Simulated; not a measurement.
## Zr3Ag: strain energy, fitted

Zr3Ag, Pm-3m, a = 4.342 Å. The structure is a COD entry; whether it is the stable form wasn't checked. The program: PBEsol, PAW, 420 eV, Γ-centred 12×12×12 mesh on 4 atoms, Gaussian smearing 0.10 eV; no spin polarisation. Series: strain along c alone, the other axes held, atoms fixed by symmetry; x is the strain in per cent. y is the free energy over the unstrained cell, V0 = 20.472 Å³/atom.

| x (%) | y (meV/atom) |
| --- | --- |
| -3.0 | ? |
| -2.0 | 3.49 |
| -1.0 | 0.88 |
| 0.0 | 0.00 |
| 1.0 | 0.82 |
| 2.0 | 3.29 |
| 3.0 | 7.38 |

Problem. Fit y = c2 x² + c3 x³ to the other rows, turn c2 into a modulus, and predict the missing energy.

Solution. Least squares on the rows shown. y = 0.8505 x² − 0.01055 x³. In eV per unit strain² c2 is 8.505; this is C33 with relaxed ions (E = ½ C33 V0 ε²): 2 × 8.505 × 160.2 / (20.472) = 133 GPa. At x = -3.0 the fit asked for gives 7.94 meV/atom. The run gave 7.89 meV/atom, so the fit is 0.05 meV/atom too high, a small miss on the scale of the series.

Timing: 7 of the runs behind this (PBEsol single point; inputs of 4 atoms) needed 10 to 34 s of wall time each (median 26 s), on one thread of Arm Neoverse V1. The hosts were shared, and the program was a development build.
